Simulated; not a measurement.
## PaTl, relaxed from a CuAu-type start to space group Cmmm (read at 0.02 Å)

The computed numbers are results of PBE+U (U_eff = 3 eV on Pa 5f), scalar-relativistic (collinear spin) in a plane-wave PAW code at 420 eV, Γ-centred 8×8×6 mesh, 0.05 eV Gaussian smearing. The datasets are the program's generated set soft_2.

```
CELL_PARAMETERS angstrom
3.52070 -0.01308 0.00000
-0.01308 3.52070 0.00000
0.00000 0.00000 4.61643
ATOMIC_POSITIONS crystal
Pa 0.00000 0.00000 0.00000
Tl 0.50000 0.50000 0.50000
```

The structure was built from a prototype; whether the compound forms in it isn't claimed.

Magnetic state: ferromagnetic, site spin moments Pa 1.15 μB.

The cell above was scaled in volume, and shape and atoms were relaxed at each volume within its symmetry. Energies are counted from the cell above.

Cell and atoms are those of this level's equilibrium.

```
V (Å³/atom)  ΔE (meV/atom)  P (GPa)  largest moment (μB)
      27.04              ?        ?                    ?
      27.47           11.0      3.2                 1.11
      28.04            2.7      1.5                 1.14
      28.61            0.0      0.0                 1.15
      29.18            2.4     -1.4                 1.17
      29.76            9.3     -2.6                 1.18
      30.61           27.4     -4.1                 1.19
      31.47           53.3     -5.5                 1.20
```

(1) Fill in the withheld row.

(2) What do the points give for the equilibrium volume, the bulk modulus and its pressure derivative (third-order Birch–Murnaghan)?

Answers:

(1) ΔE (meV/atom): 21.3, P (GPa): 4.5, largest moment (μB): 1.10.

(2) V0 = 28.62 Å³/atom, B0 = 71 GPa, B0′ = 4.3.

B0·V0 = 70.9 GPa × 28.62 Å³ = 12.66 eV/atom sets the scale: near the minimum ΔE ≈ ½ B0 V0 x², with x = V/V0 − 1, and a pressure of 0.7 GPa squeezes the volume by about 1 %. At the ends of the curve: x = −5.5 % predicts 19.3 meV/atom and the run gives 21.3; x = +10.0 % predicts 63.0 meV/atom and the run gives 53.3. The lopsidedness is anharmonic: atoms resist being pushed together more than being pulled apart.

The moment grows with the volume: wider spacing narrows the bands, and exchange then polarises them more fully.

Open d and f shells can converge to several self-consistent states; this is the one that the run reached. These numbers lack spin–orbit coupling. Site moments are of spin, integrated over atomic spheres. A U this large suits insulating oxides and halides; in metallic or weakly ionic compounds it tends to overlocalise the f shell and to swell the cell, often by several per cent. Moments, order and f weight that it makes in a metal aren't predictions. The moments were started parallel, and the real magnetic order may be another.

Timing: 8 of the runs behind this (inputs of 2 atoms) took 29 to 49 s of wall time each (median 35 s), on 2 threads (processor not recorded). The program was a development build.
